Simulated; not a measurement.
CHF3 on the (111) surface of Ge, space group Fd-3m (No. 227), its top face closed with H, its bottom face closed with H (top face towards +c; held atoms: 1, 2, 3, 4, 5, 6, 7, 8), one molecule per 56.3 Å². Starting structure (random tilt, lowest atom F over a top H site; the molecule's atoms stand last):

```
CELL_PARAMETERS angstrom
8.06015 0.00000 0.00000
-4.03007 6.98029 0.00000
0.00000 0.00000 27.11098
ATOMIC_POSITIONS crystal
Ge 0.66667 0.33333 0.35152
Ge 0.66667 0.83333 0.35152
Ge 0.16667 0.33333 0.35152
Ge 0.16667 0.83333 0.35152
Ge 0.50000 0.50000 0.38186
Ge 0.50000 0.00000 0.38186
Ge 0.00000 0.50000 0.38186
Ge 0.00000 0.00000 0.38186
Ge 0.00000 0.50000 0.47217
Ge 0.00000 0.00000 0.47217
Ge 0.50000 0.50000 0.47217
Ge 0.50000 0.00000 0.47217
Ge 0.83333 0.66667 0.50119
Ge 0.83333 0.16667 0.50119
Ge 0.33333 0.66667 0.50119
Ge 0.33333 0.16667 0.50119
H 0.66667 0.33333 0.29420
H 0.66667 0.83333 0.29420
H 0.16667 0.33333 0.29420
H 0.16667 0.83333 0.29420
H 0.83333 0.66667 0.55857
H 0.83333 0.16667 0.55857
H 0.33333 0.66667 0.55857
H 0.33333 0.16667 0.55857
F 0.33333 0.66667 0.64451
C 0.41026 0.81463 0.67834
F 0.57712 0.83235 0.69757
F 0.28038 0.77597 0.71599
H 0.44237 0.95026 0.65984
```

The calculation used DFT PBE+D3(BJ), scalar-relativistic, plane waves, PAW. Settings: cutoff 420 eV, Γ-centred mesh 3×3×1 on the computed 29-atom cell, Gaussian smearing of 0.10 eV; no spin polarisation. The cell repeats along c with a dipole correction in the vacuum.

E_ads is per molecule, from the clean relaxed slab and the free relaxed molecule; negative means bound; no zero-point or thermal terms, forces under 0.04 eV/Å, and the free molecule is spin-polarised where open-shell. Heights count from the highest slab atom.

Q: What does it relax to?

A: E_ads = -0.09 eV; the molecule stays whole. Final structure after 17 steps:

```
CELL_PARAMETERS angstrom
8.06015 0.00000 0.00000
-4.03007 6.98029 0.00000
0.00000 0.00000 27.11098
ATOMIC_POSITIONS crystal
Ge 0.66667 0.33333 0.35152
Ge 0.66667 0.83333 0.35152
Ge 0.16667 0.33333 0.35152
Ge 0.16667 0.83333 0.35152
Ge 0.50000 0.50000 0.38186
Ge 0.50000 0.00000 0.38186
Ge 0.00000 0.50000 0.38186
Ge 0.00000 0.00000 0.38186
Ge 0.99932 0.49923 0.47217
Ge 0.99957 0.99955 0.47225
Ge 0.50016 0.49950 0.47223
Ge 0.50011 0.99957 0.47214
Ge 0.83334 0.66636 0.50138
Ge 0.83306 0.16616 0.50149
Ge 0.33291 0.66590 0.50088
Ge 0.33309 0.16590 0.50121
H 0.66636 0.33292 0.29419
H 0.66657 0.83300 0.29419
H 0.16672 0.33323 0.29419
H 0.16662 0.83323 0.29419
H 0.83347 0.66640 0.55872
H 0.83223 0.16602 0.55883
H 0.33217 0.66480 0.55819
H 0.33333 0.16556 0.55865
F 0.31223 0.63924 0.65852
C 0.41385 0.83264 0.66045
F 0.60198 0.88863 0.65689
F 0.38261 0.88936 0.70450
H 0.37153 0.89470 0.63021
```

Each end is the local minimum that its start leads to.

Wall times, where recorded: PBE+D3(BJ) cell relaxation (2 atoms), 4.9 s; PBE+D3(BJ) single point (3 runs, 5 to 29 atoms), 4.8 to 59 s each; PBE+D3(BJ) relaxation (3 runs, 24 to 29 atoms), 21 s to 18 min each. They ran on 4 threads of Arm Neoverse V1 or Intel Xeon 6975P-C (Granite Rapids). Launch command of the longest: `dft run input.yaml --threads 4 --pin off --max-ram 10240MiB --backend cpu --events-out ev --progress --plain --runs-dir out`. Each time covers all that its run computed. The hosts were shared, so the times are rough. The program was a development build.
